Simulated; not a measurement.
The relaxed structure here is a generated cell of NbRu: the first start was made by placing the elements on the sites of a structure type, and the end was not matched to a known phase here, so it may be hypothetical.

The end point of a relaxation of NbRu. These are PBEsol (plane waves to 420 eV, PAW, scalar-relativistic) values and carry that method's errors.

```cif
data_Nb4Ru4
_chemical_formula_sum 'Nb4 Ru4'
_space_group_name_H-M_alt 'P 1'
_space_group_IT_number 1
_cell_length_a 5.24341
_cell_length_b 4.42538
_cell_length_c 5.39292
_cell_angle_alpha 90.000
_cell_angle_beta 90.000
_cell_angle_gamma 90.000
loop_
_space_group_symop_operation_xyz
  'x, y, z'
loop_
_atom_site_label
_atom_site_type_symbol
_atom_site_fract_x
_atom_site_fract_y
_atom_site_fract_z
_atom_site_occupancy
Nb1 Nb 0.85332 0.25000 0.11793 1
Nb2 Nb 0.35332 0.25000 0.38207 1
Nb3 Nb 0.14668 0.75000 0.88207 1
Nb4 Nb 0.64668 0.75000 0.61793 1
Ru1 Ru 0.91839 0.25000 0.64574 1
Ru2 Ru 0.41839 0.25000 0.85426 1
Ru3 Ru 0.08161 0.75000 0.35426 1
Ru4 Ru 0.58161 0.75000 0.14574 1
```

**Question.** Find the space group and the Wyckoff positions (tolerance 0.01 Å).

**Answer.** Space group Pnma (No. 62); a = 5.243 Å, b = 4.425 Å, c = 5.393 Å, α = β = γ = 90.00°

```tsv
atom	site	symmetry	x	y	z
Nb	4c	.m.	0.3533	0.2500	0.3821
Ru	4c	.m.	0.0816	0.7500	0.3543
```

**Question.** Give the shortest distances between elements (the closest pairs, up to four, under 3.6 Å).

**Answer.** Nb–Ru 2.57 Å; Ru–Ru 2.85 Å; Nb–Nb 2.98 Å.

The volume per atom is 15.64 Å³ and the band gap is no gap (metallic). The density of states at the Fermi level is about 0.80 states/eV/atom (0.05 eV Fermi–Dirac broadening, 9×11×9 k-mesh).

No spin polarisation in the result.

The run could not lose the symmetry of its start, so the end can be a saddle point.
